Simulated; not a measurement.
A starting guess for AlNi:

```yaml
crystal:
  lattice:
    - [1.48092, -4.50303, 0.00000]
    - [1.48092, 4.50303, 0.00000]
    - [0.00000, 0.00000, 3.71680]
  atoms:
    - { symbol: Al, position: [0.63900, 0.36100, 0.25000] }
    - { symbol: Ni, position: [0.91800, 0.08200, 0.25000], spin: 2.0 }
    - { symbol: Al, position: [0.36100, 0.63900, 0.75000] }
    - { symbol: Ni, position: [0.08200, 0.91800, 0.75000], spin: 2.0 }
```

**Question.** What pressure and largest force component does plane-wave PAW PBE find here?

**Answer.** 9.1 GPa and 0.79 eV/Å.

**Question.** Cell and atoms are relaxed under the start's symmetry. What changes?

**Answer.** The volume grows by 1.6 % and the energy changes by -104 meV/atom; space group Cmcm. Structure at the end of this first relaxation, on a 12×12×9 k-mesh:
```yaml
crystal:
  lattice:
    - [1.33947, -4.69224, 0.00000]
    - [1.33947, 4.69224, 0.00000]
    - [0.00000, 0.00000, 4.00848]
  atoms:
    - { symbol: Al, position: [0.65433, 0.34567, 0.25000] }
    - { symbol: Ni, position: [0.92038, 0.07962, 0.25000] }
    - { symbol: Al, position: [0.34567, 0.65433, 0.75000] }
    - { symbol: Ni, position: [0.07962, 0.92038, 0.75000] }
```

The start of the workflow was typed in or built on a structure type; neither database checked (COD, Materials Project) lists it. It is not the phase usual at ambient conditions (space group No. 221). Symmetry was held in the PBE relaxation; whether a distortion lowers the energy is not shown. The workflow began spin-polarised and lost its moments.

Potentials: the earlier of the program's two PAW sets.
